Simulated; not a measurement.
# AuCu3-type PaOs3

The computed numbers are results of PBEsol, scalar-relativistic (collinear spin) in a plane-wave PAW code at 420 eV, 8×8×8 k-mesh, Gaussian smearing of 0.05 eV. The datasets are the program's generated set soft_2.

```cif
data_structure
_symmetry_space_group_name_H-M 'Pm-3m'
_symmetry_Int_Tables_number 221
_cell_length_a 4.0290
_cell_length_b 4.0290
_cell_length_c 4.0290
_cell_angle_alpha 90.000
_cell_angle_beta 90.000
_cell_angle_gamma 90.000
_cell_volume 65.40
loop_
_atom_site_label
_atom_site_type_symbol
_atom_site_symmetry_multiplicity
_atom_site_Wyckoff_symbol
_atom_site_fract_x
_atom_site_fract_y
_atom_site_fract_z
_atom_site_occupancy
Pa1 Pa 1 a 0.00000 0.00000 0.00000 1
Os1 Os 3 c 0.00000 0.50000 0.50000 1
```

This is a trial structure made by placing the elements on a prototype's sites, so it needn't be the stable form.

Magnetic state: non-magnetic, site spin moments none.

Question: Which orbitals carry the states at the Fermi level, and how many states are there?

Answer: Within 0.1 eV of it: Os 5d 64 %, Pa 5f 13 %, Pa 6d 12 % (shares among the projected shells; no valence p shell of Os is among them; no valence p shell of Pa is among them). The density of states at the Fermi level is about 4.1 states/eV per cell, averaged over 0.3 eV.

Density of states (tetrahedra, averaged over 0.3 eV; states/eV per cell of 4 atoms; energy in eV from the Fermi level):

```json
{"E (eV)": "-5.80", "DOS": "2.3"}
{"E (eV)": "-5.50", "DOS": "2.8"}
{"E (eV)": "-5.20", "DOS": "2.7"}
{"E (eV)": "-4.90", "DOS": "4.7"}
{"E (eV)": "-4.60", "DOS": "4.6"}
{"E (eV)": "-4.30", "DOS": "4.3"}
{"E (eV)": "-4.00", "DOS": "4.2"}
{"E (eV)": "-3.70", "DOS": "5.3"}
{"E (eV)": "-3.40", "DOS": "5.0"}
{"E (eV)": "-3.10", "DOS": "4.6"}
{"E (eV)": "-2.80", "DOS": "2.8"}
{"E (eV)": "-2.50", "DOS": "2.4"}
{"E (eV)": "-2.20", "DOS": "3.4"}
{"E (eV)": "-1.90", "DOS": "4.9"}
{"E (eV)": "-1.60", "DOS": "6.5"}
{"E (eV)": "-1.30", "DOS": "9.3"}
{"E (eV)": "-1.00", "DOS": "11.2"}
{"E (eV)": "-0.70", "DOS": "5.0"}
{"E (eV)": "-0.40", "DOS": "4.4"}
{"E (eV)": "-0.10", "DOS": "4.3"}
{"E (eV)": "0.20", "DOS": "3.2"}
{"E (eV)": "0.50", "DOS": "2.4"}
{"E (eV)": "0.80", "DOS": "2.0"}
{"E (eV)": "1.10", "DOS": "1.6"}
{"E (eV)": "1.40", "DOS": "1.5"}
{"E (eV)": "1.70", "DOS": "1.6"}
{"E (eV)": "2.00", "DOS": "3.3"}
{"E (eV)": "2.30", "DOS": "4.0"}
{"E (eV)": "2.60", "DOS": "14.1"}
{"E (eV)": "2.90", "DOS": "20.2"}
{"E (eV)": "3.20", "DOS": "6.5"}
{"E (eV)": "3.50", "DOS": "1.8"}
{"E (eV)": "3.80", "DOS": "1.8"}
{"E (eV)": "4.10", "DOS": "4.0"}
{"E (eV)": "4.40", "DOS": "5.7"}
{"E (eV)": "4.70", "DOS": "4.5"}
{"E (eV)": "5.00", "DOS": "4.3"}
```

With 61 valence electrons in the calculation's cell and no magnetic order, the bands, two electrons each, can't all be full or empty: band theory demands a metal. (Only strong correlation, outside this picture, could make a Mott insulator of it.)

For elements this heavy, spin–orbit coupling would shift levels and gaps; it isn't included here. The starting moments died out; a magnetic state reached from other starts isn't excluded.

The run behind this (4 atoms in its input, 2 SCF iterations) needed 14 s of wall time on 4 threads (processor not recorded). The program was a development build.
